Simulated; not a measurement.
SrSnO₃:
```cif
data_O3SnSr
_chemical_formula_sum 'Sn1 Sr1 O3'
_space_group_name_H-M_alt 'Pm-3m'
_space_group_IT_number 221
_space_group_name_Hall '-P 4 2 3'
_cell_length_a 4.05454
_cell_length_b 4.05454
_cell_length_c 4.05454
_cell_angle_alpha 90.000
_cell_angle_beta 90.000
_cell_angle_gamma 90.000
loop_
_atom_site_label
_atom_site_type_symbol
_atom_site_symmetry_multiplicity
_atom_site_Wyckoff_symbol
_atom_site_fract_x
_atom_site_fract_y
_atom_site_fract_z
_atom_site_occupancy
Sn1 Sn 1 b 0.50000 0.50000 0.50000 1
Sr1 Sr 1 a 0.00000 0.00000 0.00000 1
O1 O 3 c 0.00000 0.50000 0.50000 1
```

This is the HSE06-relaxed structure.

**Question.** All from DFT-HSE06 with PAW potentials, unless another level is named. Give the smallest direct gap on the standard path.

**Answer.** 4.03 eV.

**Question.** Next, the band gap?

**Answer.** 3.21 eV (indirect).

**Question.** Give the valence-band maximum.

**Answer.** at R.

**Question.** What about the conduction-band minimum?

**Answer.** at Γ.

The cell is a constructed one: a structure type filled with these elements; the Crystallography Open Database files this formula in space group No. 221, but the cells were not matched. Its standing as an ambient phase is unchecked. Symmetry was held in the HSE06 relaxation; its stability against distortions is not shown here. The hybrid was solved on a coarse mesh, the path and, where they were found, the r²SCAN edge points; its band edges are the extreme levels among these. Spin–orbit coupling is left out wherever it is not named.

Potentials: the later of the program's two PAW sets.
